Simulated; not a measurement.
A distorted cell of LaN (rock salt):

```
LaN
1.0
    0.00000     2.69394     2.69394
    2.69394     0.00000     2.69394
    2.69394     2.69394     0.00000
La N
1 1
Cartesian
  2.69394   2.69394   2.69394
  0.00000   0.00000   0.00000
```

Method: PBEsol (plane waves to 420 eV, PAW, scalar-relativistic). k mesh 15×15×15 (Γ-centred), Fermi-Dirac smearing 0.05 eV. The energy includes the smearing's −TS. Stress and pressure are positive under compression. With partly filled bands, the response to shear is sensitive to the k mesh, so small differences along c/a are uncertain. At this level the bands of LaN touch or barely overlap. LaN is run without spin polarisation. LaN was relaxed with its symmetry unable to fall. The relaxation of LaN began in P3_121 and ended in this group.

Question: Give the stress tensor in GPa and the pressure.

Answer: 
```
   -8.6      0.0      0.0
    0.0     -8.6      0.0
    0.0      0.0     -8.6
```
The pressure, a third of the trace, is -8.6 GPa.

Question: It is the relaxed cell deformed to V/V₀ = 1.080, (c/a)/(c/a)₀ = 1.000, c along z, fractional positions held. What is its energy relative to the relaxed cell?

Answer: 41 meV/atom.

(A scan under strain: stresses follow from slopes of the energy per volume, elastic moduli from its curvatures.)
